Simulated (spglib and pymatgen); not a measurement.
A powder of TaSe2 is hexagonal.

Simulated powder pattern, Cu Kα, λ = 1.54184 Å (kinematic, ideal powder, no thermal factors, no anomalous dispersion; the 18 strongest lines at most, above 1 %, up to 2θ = 90°):

```csv
2θ (°),I/Imax (%)
13.44,100
29.57,15
31.32,21
32.61,76
34.22,17
40.52,88
41.11,6.9
51.45,22
52.47,35
54.43,18
55.83,9.8
63.16,12
68.33,19
68.74,9.3
76.57,6.9
79.34,6.4
80.16,21
86.52,10
```

Assign Miller indices and find the cell.

Centring P, a = 3.488 Å, b = 3.488 Å, c = 26.349 Å, α = 90.00°, β = 90.00°, γ = 120.00°. Lines: 13.44° (0004), 29.57° (1 0 -1 0), 31.32° (1 0 -1 3), 32.61° (1 0 -1 4), 34.22° (1 0 -1 5), 40.52° (1 0 -1 8), 41.11° (0 0 0 12), 51.45° (1 0 -1 12), 52.47° (1 1 -2 0), 54.43° (1 1 -2 4), 55.83° (0 0 0 16), 63.16° (2 0 -2 4), 68.33° (2 0 -2 8), 68.74° (1 1 -2 12), 76.57° (2 0 -2 12), 79.34° (1 0 -1 20), 80.16° (1 1 -2 16), 86.52° (2 1 -3 4). The structure behind the pattern has space group P6₃/mmc (No. 194); the lines alone need not fix it.

The structure is the DFT-relaxed one (GGA, GGA+U or r2SCAN) of Materials Project entry mp-501. Worked out with spglib and pymatgen to 0.01 Å.
